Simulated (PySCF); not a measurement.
CH3AlF2 (SMILES [CH3][Al]([F])[F]): values from several kinds of calculation

**Molecular properties.** Dipole moment: 2.48 D (M06-2X/def2-TZVPD, PySCF) [1]. Dipole moment: 2.39 D (PBE/def2-TZVPD, PySCF) [1]. Dipole moment: 2.35 D (r2SCAN/def2-TZVPD, PySCF) [1]. Highest occupied level: -10.65 eV (M06-2X/def2-TZVPD, PySCF) [1]. Highest occupied level: -8.00 eV (PBE/def2-TZVPD, PySCF) [1]. Highest occupied level: -8.25 eV (r2SCAN/def2-TZVPD, PySCF) [1]. Mean static polarisability: 34.9 bohr³ (M06-2X/def2-TZVPD, PySCF) [1]. Mean static polarisability: 38.6 bohr³ (PBE/def2-TZVPD, PySCF) [1]. Mean static polarisability: 36.7 bohr³ (r2SCAN/def2-TZVPD, PySCF) [1]. Orbital gap: 9.99 eV (M06-2X/def2-TZVPD, PySCF) [1]. Orbital gap: 6.33 eV (PBE/def2-TZVPD, PySCF) [1]. Orbital gap: 7.12 eV (r2SCAN/def2-TZVPD, PySCF) [1].

[1] gas phase, geometry B3LYP-D3(BJ)/def2-SVP.

Each value carries the errors of the level beside it; levels differ from row to row.
